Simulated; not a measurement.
# Calculated electric field gradients for CdHg₂SO₆

The cell is a Materials Project structure (computed, not necessarily an observed phase).

Space group P-1 (No. 2); a = 6.8853, b = 7.3749, c = 7.5760 Å, α = 73.03°, β = 66.89°, γ = 63.58°.

| site | Wyckoff | site symmetry | x | y | z |
| --- | --- | --- | --- | --- | --- |
| Cd | 2i | 1 | 0.6691 | 0.8702 | 0.7756 |
| Hg3 | 2i | 1 | 0.1575 | 0.3597 | 0.7830 |
| Hg4 | 2i | 1 | 0.3408 | 0.6365 | 0.2176 |
| S | 2i | 1 | 0.2076 | 0.8644 | 0.6949 |
| O9 | 2i | 1 | 0.0306 | 0.1113 | 0.1776 |
| O11 | 2i | 1 | 0.5487 | 0.8016 | 0.1362 |
| O12 | 2i | 1 | 0.3414 | 0.8251 | 0.8272 |
| O14 | 2i | 1 | 0.7959 | 0.9392 | 0.4383 |
| O15 | 2i | 1 | 0.8505 | 0.5313 | 0.7331 |
| O18 | 2i | 1 | 0.6900 | 0.3093 | 0.4152 |

One atom of each set is listed.

Method: Kohn–Sham DFT, r2SCAN, plane waves and PAW, scalar-relativistic, 500 eV cutoff, Γ-centred 4×3×3 k-points, Fermi–Dirac smearing 0.02 eV.

Conventions: |V_zz| ≥ |V_yy| ≥ |V_xx|, η = (V_xx − V_yy)/V_zz, C_Q = eQV_zz/h. ν_Q = 3|C_Q|/[2I(2I − 1)].

²⁰¹Hg: I = 3/2, Q = 387.0 mb; ³³S: I = 3/2, Q = -69.40 mb; ¹⁷O: I = 5/2, Q = -25.58 mb. Q values from Pyykkö, Mol. Phys. 116, 1328 (2018).

Q: Give the quadrupolar parameters of the distinct sites.

A: 

```tsv
site	atoms	first shell	C_Q (MHz)	η	ν_Q (MHz)
Hg3	2	2 O at 2.04–2.07 Å, angle 173°; also 3 O at 2.87–3.04 Å	-524	0.09	262
Hg4	2	2 O at 2.05–2.08 Å, angle 174°; also 5 O at 2.84–3.19 Å	-511	0.25	255
S	2	4 O at 1.48–1.50 Å	1.76	0.34	0.879
O9	2	1 S at 1.50 Å, 1 Cd at 2.30 Å, angle 133°; also 2 Hg at 3.04–3.19 Å	-8.92	0.09	1.34
O11	2	2 Hg at 2.07–2.08 Å, 2 Cd at 2.34–2.49 Å	6.11	0.72	0.917
O12	2	1 S at 1.50 Å, 1 Cd at 2.29 Å, angle 132°; also 2 Hg at 2.88–3.15 Å	-8.93	0.20	1.34
O14	2	1 S at 1.50 Å; also 1 Cd at 2.33 Å, 1 Hg at 2.98 Å	-8.78	0.21	1.32
O15	2	2 Hg at 2.04–2.05 Å, 1 Cd at 2.30 Å	9.09	0.43	1.36
O18	2	1 S at 1.48 Å; also 3 Hg at 2.84–3.07 Å	-8.32	0.07	1.25
```

At Hg3 and Hg4 V_zz points along the line of its two bonds (within 2°) in each case. At O9 and O12 V_zz points along the shorter of its two bonds, to S (within 5°) in each case. At O14 and O18 V_zz points along its bond to S (within 4°) in each case.

Cd has no stable isotope with a ground-state quadrupole moment in the table, so these sites are left out.

At this cell the r2SCAN pressure is -5 GPa, so with r2SCAN the cell would shrink if it were relaxed. The entry's cell may itself be off. The largest force is 0.5 eV/Å, so the atoms aren't at the calculated equilibrium and relaxing them would move these values. Spin–orbit coupling is left out, which by the program's warning shifts gradients at and beside Hg by some per cent, and by up to a factor of two.

The run behind this (20 atoms in its input) needed 3.2 min on one thread of Arm Neoverse V1. Command: `dft run input.yaml --threads 1 --pin off --max-ram 2560MiB --backend cpu --events-out ev --progress --plain --runs-dir out`. The host was shared, and the program was a development build.
